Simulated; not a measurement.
# Data sheet: GaNi3C (DFT)

GaNi3C:
Space group Pm-3m (No. 221); a = b = c = 3.7334 Å, α = β = γ = 90.00°

```json
[
 {"atom": "Ga", "site": "1a", "symmetry": "m-3m", "x": "0.0000", "y": "0.0000", "z": "0.0000"},
 {"atom": "C", "site": "1b", "symmetry": "m-3m", "x": "0.5000", "y": "0.5000", "z": "0.5000"},
 {"atom": "Ni", "site": "3c", "symmetry": "4/mm.m", "x": "0.0000", "y": "0.5000", "z": "0.5000"}
]
```

Space group Pm-3m (No. 221), anti-perovskite; conventional cell a = b = c = 3.7334 Å, α = β = γ = 90.00°.

Method: PBEsol (plane waves, PAW). The cell and atoms are relaxed at this level. Other levels are named where they apply.

### Cell and energy

| Property | Result |
|---|---|
| Volume per atom | 10.41 Å³ |
| Density | 8.23 g/cm³ |
| Formation energy from the elements (no fitted shifts) | -0.13 eV/atom |

### Electronic structure

| Quantity | Value |
|---|---|
| Electronic character | metallic (no gap) |
| Density of states at the Fermi level | 0.45 states/eV per atom (mean over ±0.08 eV) |
| Gap with spin–orbit coupling | none (metallic) |

### Magnetism

| Item | Result |
|---|---|
| Magnetic order | non-magnetic (starting moments vanished) |

### Mechanics

| Item | Result |
|---|---|
| Bulk modulus (Birch–Murnaghan fit) | 222 GPa |
| Pressure derivative B′ | 4.6 |
| Elastic constants (relaxed ions, GPa) | C11 = 398, C12 = 133, C44 = 46.0 |
| Mechanical stability | stable (all eigenvalues of C positive) |
| Hill bulk and shear moduli | 222 and 71.5 GPa |
| Young's modulus | 194 GPa |
| Poisson's ratio | 0.35 |
| Debye temperature from the elastic constants | 452 K |

### Phonons

| Item | Value |
|---|---|
| Highest zone-centre frequency | 647 cm⁻¹ |
| Zone-centre stability | no imaginary mode at Γ |

The cell is a constructed one: a structure type filled with these elements; the Crystallography Open Database copy checked does not list it. Whether it is the stable phase at ambient conditions was not checked. The PBEsol relaxation kept the symmetry of its start. The workflow began spin-polarised and lost its moments. As this level gives no gap, shear constants depend on the k-mesh and smearing (Fermi–Dirac, 0.1 eV here). As this level gives no gap, phonon frequencies hold no LO–TO term and depend on the k-mesh and smearing (Fermi–Dirac, 0.1 eV here). The references are the lowest solids computed at this level, not always the standard phases. Spin–orbit coupling is left out wherever it is not named.

Potentials: the later of the program's two PAW sets.
